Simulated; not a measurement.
The relaxed structure here is a generated cell of Si2Mo: the first start was made by placing the elements on the sites of a structure type, and the end was not matched to a known phase here, so it may be hypothetical. Known forms of Si2Mo include space group No. 139.

A relaxed structure of Si2Mo. Computed with r2SCAN (plane waves to 500 eV, PAW, scalar-relativistic).

```
CELL_PARAMETERS angstrom
      5.38621     0.00000     0.00000
      0.00000     5.38621     0.00000
      0.00000     0.00000     5.38621
ATOMIC_POSITIONS crystal
  Si 0.75000 0.75000 0.75000
  Si 0.75000 0.25000 0.25000
  Si 0.25000 0.75000 0.25000
  Si 0.25000 0.25000 0.75000
  Mo 0.00000 0.00000 0.00000
  Mo 0.50000 0.50000 0.50000
```

### Question
Determine the symmetry and give the standard cell with its independent sites.

### Answer
Space group Pn-3m, origin choice 1 (No. 224); a = b = c = 5.3862 Å, α = β = γ = 90.00°

```tsv
atom	site	symmetry	x	y	z
Si	4c	.-3m	0.7500	0.7500	0.7500
Mo	2a	-43m	0.0000	0.0000	0.0000
```

This is the AFLOW prototype A2B_cP6_224_b_a (C3, as in Cu2O).

### Question
Give the shortest distances between elements (the closest pairs, up to four, under 3.6 Å).

### Answer
Mo–Si 2.33 Å.

```yaml
volume_per_atom: 26.04 Å³
band_gap: no gap (metallic)
Density of states at the Fermi level: about 0.68 states/eV/atom (0.05 eV Fermi–Dirac broadening, 9×9×9 k-mesh)
```

The calculation was run without spin polarisation, so it does not show whether this structure would be magnetic.

The run could not lower the symmetry of its start; a shaken copy of this end point relaxes with r2SCAN to P1 (No. 1), 1.45 eV/atom lower.
